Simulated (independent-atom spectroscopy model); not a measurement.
Simulated: angle-resolved photoelectron peak ratio of a uniform film on a substrate, with effective attenuation lengths from TPP-2M inelastic mean free paths (nominal band gaps) corrected for elastic scattering by the single-scattering albedo, Dirac-Hartree-Slater cross sections, magic-angle geometry in the dipole approximation. Angles are from the surface normal. Film Cu (8.15 g/cm³) on GaAs (5.32 g/cm³), photon energy 1486.7 eV, peaks Cu 2p3/2 (film) and Ga 2p3/2 (substrate).

Attenuation lengths: 0.785 nm for the film peak in the film, 0.583 nm for the substrate peak in the film and 0.826 nm in the substrate.

Problem. The model is R = R∞·[1 − exp(−d/(L_f cos θ))]/exp(−d/(L_s cos θ)), with L_f and L_s the lengths of the film and substrate peaks in the film, and R∞ = 2.587 the ratio of the two bulk signals. How thick is the film?

| emission angle (°) | film/substrate ratio |
| --- | --- |
| 0 | 23.8 |
| 10 | 24.8 |
| 20 | 28.4 |
| 30 | 36.2 |
| 40 | 53.8 |
| 45 | 71.2 |
| 50 | 102 |
| 55 | 163 |

Solution. d = 1.4 nm. At normal emission 1 − exp(−d/L_f) = 0.832 and exp(−d/L_s) = 0.0905, which gives R ≈ 23.8.
